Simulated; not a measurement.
Consider the following.

Zr6Ga2Co:
```cif
data_CoGa2Zr6
_chemical_formula_sum 'Zr6 Ga2 Co1'
_space_group_name_H-M_alt 'P-62m'
_space_group_IT_number 189
_space_group_name_Hall 'P -6 -2'
_cell_length_a 7.82154
_cell_length_b 7.82154
_cell_length_c 3.36511
_cell_angle_alpha 90.000
_cell_angle_beta 90.000
_cell_angle_gamma 120.000
loop_
_atom_site_label
_atom_site_type_symbol
_atom_site_symmetry_multiplicity
_atom_site_Wyckoff_symbol
_atom_site_fract_x
_atom_site_fract_y
_atom_site_fract_z
_atom_site_occupancy
Zr1 Zr 3 f 0.00000 0.24794 0.00000 1
Zr2 Zr 3 g 0.40528 0.40528 0.50000 1
Ga1 Ga 2 c 0.33333 0.66667 0.00000 1
Co1 Co 1 b 0.00000 0.00000 0.50000 1
```

This is the r²SCAN-relaxed structure.

Problem. All from DFT-r²SCAN with PAW potentials, unless another level is named. Give the formation energy from the elements (no fitted shifts).

Solution. -0.42 eV/atom.

Problem. Give the density of states at the Fermi level.

Solution. 1.3 states/eV per atom (mean over ±0.08 eV).

The workflow started from a Materials Project entry (that database holds measured and hypothetical structures alike); the Crystallography Open Database copy checked does not list it. Its standing as an ambient phase is unchecked. Symmetry was held in the r²SCAN relaxation; whether a distortion lowers the energy is not shown. No spin polarisation was allowed. The references are the lowest solids computed at this level, not always the standard phases. Scalar-relativistic: spin–orbit coupling is off unless named, which matters more the heavier the elements.

Potentials: the later of the program's two PAW sets.
